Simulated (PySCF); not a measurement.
Data sheet of C4H4F2 (SMILES F[C@@H]1C=C[C@H]1F)

```tsv
quantity	value	level	conditions
dipole moment	1.88 D	PBE/def2-TZVP, PySCF	[1]
dipole moment	2.02 D	PBE0/def2-TZVP, PySCF	[1]
highest occupied level	-7.21 eV	PBE/def2-TZVP, PySCF	[1]
highest occupied level	-8.37 eV	PBE0/def2-TZVP, PySCF	[1]
mean static polarisability	46.6 bohr³	PBE/def2-TZVP, PySCF	[1]
mean static polarisability	45.1 bohr³	PBE0/def2-TZVP, PySCF	[1]
orbital gap	5.39 eV	PBE/def2-TZVP, PySCF	[1]
orbital gap	7.59 eV	PBE0/def2-TZVP, PySCF	[1]
```

[1] gas phase, geometry PBE-D3(BJ)/def2-SVP.

Read each number with its level of theory.
